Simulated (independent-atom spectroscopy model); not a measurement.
Peak areas are calculated for a homogeneous solid (computed cross sections, dipole angular factors, TPP-2M paths, tabulated binding energies of the elements, no chemical shifts). The TPP-2M gap parameter is set to 0, which shortens the paths if the solid is an insulator. Listed are full shells bound by more than 14 eV, with kinetic energy above 150 eV and area above 1 % of the strongest (a doublet is listed only if both partners pass the cuts on binding and kinetic energy, and then whole if its stronger partner passes 1 %); Auger lines and the 2s levels of N, O and F are left out, and shallow levels are bands in real solids. Conditions: photon energy 1486.7 eV, 60° between source and analyser; density 6.911 g/cm³.

Problem. Which composition gives this spectrum?

| binding energy (eV) | relative intensity |
| --- | --- |
| 32.1 | 15.8 |
| 33.3 | 11.0 |
| 37.2 | 17.0 |
| 66.3 | 9.4 |
| 95.6 | 24.4 |
| 99.2 | 2.2 |
| 99.8 | 1.1 |
| 149.7 | 4.0 |
| 153.2 | 7.1 |
| 512.1 | 79.2 |
| 519.8 | 40.7 |
| 528.2 | 100.0 |
| 537.5 | 68.7 |
| 626.7 | 43.3 |
| 766.4 | 50.9 |
| 812.7 | 23.5 |
| 940.0 | 14.9 |

In this model the signal per atom, relative to the largest, is 1.00 for the peak at 528.2, 0.396 for the peak at 512.1, 0.0802 for the peak at 149.7.

A. V₄SiSb₂
B. V₂Si₂Sb
C. V₂SiSb₂
D. V₂SiSb

Solution. A. Assignments: 32.1 Sb 4d5/2, 33.3 Sb 4d3/2, 37.2 V 3p, 66.3 V 3s, 95.6 Sb 4p, 99.2 Si 2p3/2, 99.8 Si 2p1/2, 149.7 Si 2s, 153.2 Sb 4s, 512.1 V 2p3/2, 519.8 V 2p1/2, 528.2 Sb 3d5/2, 537.5 Sb 3d3/2, 626.7 V 2s, 766.4 Sb 3p3/2, 812.7 Sb 3p1/2, 940.0 Sb 3s. Intensity over signal per atom gives Sb 100.0/1.00 ≈ 100, V 79.2/0.396 ≈ 200, Si 4.0/0.0802 ≈ 50, in the ratio 2 : 4 : 1.
